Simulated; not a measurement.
LiTaO$_{3}$:
```cif
data_Li6O18Ta6
_chemical_formula_sum 'Li6 Ta6 O18'
_space_group_name_H-M_alt 'R3c :H'
_space_group_IT_number 161
_space_group_name_Hall 'R 3 -2"c'
_cell_length_a 5.13946
_cell_length_b 5.13946
_cell_length_c 13.78248
_cell_angle_alpha 90.000
_cell_angle_beta 90.000
_cell_angle_gamma 120.000
loop_
_atom_site_label
_atom_site_type_symbol
_atom_site_symmetry_multiplicity
_atom_site_Wyckoff_symbol
_atom_site_fract_x
_atom_site_fract_y
_atom_site_fract_z
_atom_site_occupancy
Li1 Li 6 a 0.00000 0.00000 0.21725 1
Ta1 Ta 6 a 0.00000 0.00000 0.49986 1
O1 O 18 b 0.01003 0.38259 0.26393 1
```
(The calculation used a cell of 10 atoms; values per cell refer to that cell.)

Relaxed at zero pressure with plane-wave PAW HSE06.

Problem. The volume is raised by 9 % and shape and atoms relax at that volume. What pressure results, and how do the axes share the change?

Solution. -8.0 GPa; a 3.4 %, b 3.4 %, c 1.9 %; the energy rises by 28 meV/atom.

Problem. The gap sampled on the k-mesh is 5.42 eV before. And after?

Solution. 5.24 eV.

Problem. Give the new structure.

Solution. 
Space group R3c, hexagonal axes (No. 161); a = b = 5.314 Å, c = 14.050 Å, α = β = 90.00°, γ = 120.00°

| atom | site | symmetry | x | y | z |
|---|---|---|---|---|---|
| Li | 6a | 3. | 0.0000 | 0.0000 | 0.2114 |
| Ta | 6a | 3. | 0.0000 | 0.0000 | 0.4996 |
| O | 18b | 1 | 0.0084 | 0.4049 | 0.2660 |

The phase is kept; no other phase was compared at this pressure.

The cell was relaxed with HSE06 under the symmetry of its start. The run is not spin-polarised. Spin–orbit coupling is left out wherever it is not named.

Potentials: the later of the program's two PAW sets.
